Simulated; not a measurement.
Y₂NS₂:
```yaml
crystal:
  lattice:
    - [3.71732, 0.00000, 0.00000]
    - [-1.85866, 3.21929, 0.00000]
    - [0.00000, 0.00000, 38.00000]
  atoms:
    - { symbol: S, position: [0.33333, 0.66667, 0.42310] }
    - { symbol: Y, position: [0.66667, 0.33333, 0.46342] }
    - { symbol: N, position: [0.00000, 0.00000, 0.50000] }
    - { symbol: Y, position: [0.33333, 0.66667, 0.53658] }
    - { symbol: S, position: [0.66667, 0.33333, 0.57690] }
```
Free-standing layer in the xy plane with vacuum along z and no interaction between images.

Relaxed with r²SCAN+D4.

Question: Tabulate the total density of states from r²SCAN+D4 (plane waves, PAW).

Answer: States/eV per cell of 5 atoms, means over 0.25 eV bins, energy of the bin centre from the Fermi level.

```
E (eV)  total
------  -----
-7.85    0.00
-7.60    0.00
-7.35    0.00
-7.10    0.00
-6.85    0.00
-6.60    0.00
-6.35    0.00
-6.10    0.00
-5.85    0.00
-5.60    0.00
-5.35    0.00
-5.10    0.00
-4.85    0.00
-4.60    0.00
-4.35    0.00
-4.10    0.00
-3.85    0.00
-3.60    0.00
-3.35    0.00
-3.10    0.85
-2.85    1.84
-2.60    2.90
-2.35    2.40
-2.10    7.81
-1.85    4.00
-1.60    9.27
-1.35    6.69
-1.10    4.47
-0.85    7.72
-0.60    7.70
-0.35    6.92
-0.10    5.71
0.15     2.12
0.40     1.60
0.65     0.00
0.90     0.00
1.15     0.00
1.40     0.00
1.65     0.00
1.90     0.00
2.15     0.00
2.40     0.60
2.65     1.08
2.90     1.16
3.15     1.26
3.40     1.40
3.65     1.52
3.90     1.43
4.15     1.68
4.40     1.71
4.65     2.06
```

Space group P-3m1 (M2XT2 MXene (fcc sites)-type). The layer was typed in or built on a layer type; whether it exists free-standing was not checked. The cell was relaxed with r²SCAN+D4 under the symmetry of its start; its stability against distortions is not shown here. The workflow began spin-polarised and lost its moments. Spin–orbit coupling is left out wherever it is not named.

Potentials: the later of the program's two PAW sets.
